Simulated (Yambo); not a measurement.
# Bethe-Salpeter results for SiO$_{2}$

```
SiO2
1.0
    5.23281     0.00000     0.00000
   -2.61640     4.53175     0.00000
    0.00000     0.00000     8.53982
O Si
8 4
Direct
  0.00000   0.50000   0.00000
  0.50000   0.00000   0.50000
  0.50000   0.50000   0.00000
  0.00000   0.50000   0.50000
  0.50000   0.00000   0.00000
  0.50000   0.50000   0.50000
  0.66667   0.33333   0.75000
  0.33333   0.66667   0.25000
  0.66667   0.33333   0.93756
  0.33333   0.66667   0.06244
  0.33333   0.66667   0.43756
  0.66667   0.33333   0.56244
```

The geometry is that of Materials Project entry mp-7087, symmetrised and not relaxed again.

BSE in Yambo on LDA (Quantum ESPRESSO, PseudoDojo norm-conserving, 84 Ry, without SOC) bands: 6×6×2 mesh, 16 valence and 7 conduction bands, static screening with 107 bands and a 3 Ry block, scissor 3.11 eV, Tamm-Dancoff; field along x.

```json
[
 {"state": "1", "energy (eV)": "7.24", "states within 2 meV": "2", "relative strength": "0.04", "class": "dark", "main transitions": "several band pairs"},
 {"state": "2", "energy (eV)": "7.24", "states within 2 meV": "1", "relative strength": "< 0.01", "class": "dark", "main transitions": "several band pairs"},
 {"state": "3", "energy (eV)": "7.25", "states within 2 meV": "1", "relative strength": "< 0.01", "class": "dark", "main transitions": "several band pairs"},
 {"state": "4", "energy (eV)": "7.97", "states within 2 meV": "3", "relative strength": "< 0.01", "class": "dark", "main transitions": "several band pairs"},
 {"state": "5", "energy (eV)": "7.98", "states within 2 meV": "1", "relative strength": "< 0.01", "class": "dark", "main transitions": "VB → CB (73 %)"},
 {"state": "6", "energy (eV)": "7.98", "states within 2 meV": "1", "relative strength": "< 0.01", "class": "dark", "main transitions": "VB → CB (92 %)"},
 {"state": "7", "energy (eV)": "7.98", "states within 2 meV": "2", "relative strength": "0.01", "class": "dark", "main transitions": "several band pairs"},
 {"state": "8", "energy (eV)": "8.01", "states within 2 meV": "2", "relative strength": "< 0.01", "class": "dark", "main transitions": "VB → CB (73 %)"},
 {"state": "9", "energy (eV)": "8.16", "states within 2 meV": "1", "relative strength": "< 0.01", "class": "dark", "main transitions": "VB−1 → CB (95 %)"},
 {"state": "10", "energy (eV)": "8.17", "states within 2 meV": "2", "relative strength": "< 0.01", "class": "dark", "main transitions": "VB−2 → CB (93 %)"}
]
```

These are vertical excitations (zero momentum). The direct quasiparticle gap on this mesh is 8.47 eV; counted from there, state 1 is bound by 1.23 eV. Convergence with the mesh was not shown.

Spin singlets only. Strengths are relative to the strongest of the lowest states of this run; strong means a line over 3 % of the spectrum's maximum, dark under 0.03 %. Absolute energies carry the error of the G0W0 scissor, whose convergence isn't established; the long-wavelength screening was taken along (1,1,1) although the crystal is anisotropic.

This is not the ordinary phase of the substance.
